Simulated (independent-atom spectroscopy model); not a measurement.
## Angle-resolved photoemission from 1.1 nm SiO₂ on InP

Simulated: angle-resolved photoelectron peak ratio of a uniform film on a substrate, with effective attenuation lengths from TPP-2M inelastic mean free paths (nominal band gaps) corrected for elastic scattering by the single-scattering albedo, Dirac-Hartree-Slater cross sections, magic-angle geometry in the dipole approximation. Angles are from the surface normal. Film SiO₂ (2.01 g/cm³) on InP (4.81 g/cm³), photon energy 1486.7 eV, peaks O 1s (film) and In 3d5/2 (substrate).

Attenuation lengths: 2.66 nm for the film peak in the film, 2.87 nm for the substrate peak in the film and 1.98 nm in the substrate.

The ratio is R = R∞·[1 − exp(−d/(L_f cos θ))]/exp(−d/(L_s cos θ)), with L_f and L_s the first two lengths and R∞ = 0.6076 the ratio of the bulk signals, which holds the third.

```tsv
emission angle (°)	film/substrate ratio
0	0.301
10	0.307
20	0.325
30	0.358
40	0.417
45	0.462
50	0.522
55	0.608
```
